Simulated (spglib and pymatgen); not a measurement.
# Cd(GaSe2)2: a form to analyse

This cell was written in a non-standard basis with a shifted origin.

```xyz
7
Lattice="-1.8098 0.3629 6.5447 -1.3068 4.3112 -5.0937 -7.8180 -0.9435 9.4491" Properties=species:S:1:pos:R:3 pbc="T T T"
Cd    -4.3143     3.4066    -0.5527
Ga    -5.7411     0.0281     7.2661
Ga    -8.4748     0.9608     9.9911
Se    -2.1072     1.5837     4.7892
Se    -5.7273     2.8311     3.5374
Se    -7.4293    -0.5451    11.5767
Se    -2.9993     1.8602     1.1629
```

### Question
Determine the space group and list the independent atoms.

### Answer
Tetragonal, point group -4, Pearson symbol tI14; the primitive cell holds 7 atoms. Sites, in one of the equivalent choices of origin:

Space group I-4 (No. 82); a = 5.8023 Å, b = 5.8023 Å, c = 10.8457 Å, α = 90.00°, β = 90.00°, γ = 90.00°

```json
[
 {"atom": "Cd", "site": "2a", "symmetry": "-4..", "x": "0.0000", "y": "0.0000", "z": "0.0000"},
 {"atom": "Ga", "site": "2d", "symmetry": "-4..", "x": "0.5000", "y": "0.0000", "z": "0.2500"},
 {"atom": "Ga", "site": "2b", "symmetry": "-4..", "x": "0.0000", "y": "0.0000", "z": "0.5000"},
 {"atom": "Se", "site": "8g", "symmetry": "1", "x": "0.2272", "y": "0.2375", "z": "0.3621"}
]
```

The structure is the DFT-relaxed one (GGA, GGA+U or r2SCAN) of Materials Project entry mp-3772. Analysis: spglib and pymatgen, 0.01 Å.
